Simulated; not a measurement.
## Profile along the Ti–N line in Ti2N (anti-rutile)

Ti2N (anti-rutile)

```yaml
crystal:
  lattice:
    - [4.86117, 0.00000, 0.00000]
    - [0.00000, 4.86117, 0.00000]
    - [0.00000, 0.00000, 2.97960]
  atoms:
    - { symbol: Ti, position: [0.79698, 0.20302, 0.50000] }
    - { symbol: Ti, position: [0.20302, 0.79698, 0.50000] }
    - { symbol: Ti, position: [0.29698, 0.29698, 0.00000] }
    - { symbol: Ti, position: [0.70302, 0.70302, 0.00000] }
    - { symbol: N, position: [0.50000, 0.50000, 0.50000] }
    - { symbol: N, position: [0.00000, 0.00000, 0.00000] }
```

Fields along a shortest Ti–N line of a (-1 1 0) plane (2.04 Å), from Ti to N, interpolated on the slice's grid (step about 0.2 Å). The numbers are results of LDA (plane waves to 420 eV, PAW, scalar-relativistic), not measurements. k mesh 10×10×16. Near the nuclei the fields are pseudised (PAW); where an atom keeps semicore shells as valence, they peak there. The PAW data are the program's earlier set. Ti2N is run without spin polarisation. Ti2N was relaxed with its symmetry unable to fall.

```csv
distance from Ti (Å),valence electron density (e/Å³),electron localisation function
0.00,12.01,x
0.10,11.89,x
0.20,10.90,x
0.31,9.30,x
0.41,7.29,0.74
0.51,5.13,0.74
0.61,3.19,0.66
0.71,1.80,0.49
0.82,1.04,0.29
0.92,0.71,0.17
1.02,0.61,0.20
1.12,0.67,0.38
1.22,0.84,0.60
1.33,1.13,0.76
1.43,1.59,0.78
1.53,2.23,0.75
1.63,2.92,0.62
1.73,3.43,x
1.84,3.52,x
1.94,3.44,x
2.04,3.35,x
```

x: too close to a nucleus for the ELF to mean much.

Density on the Ti–N line (2.04 Å) at its midpoint: 0.61 e/Å³. ELF at that point: 0.20.
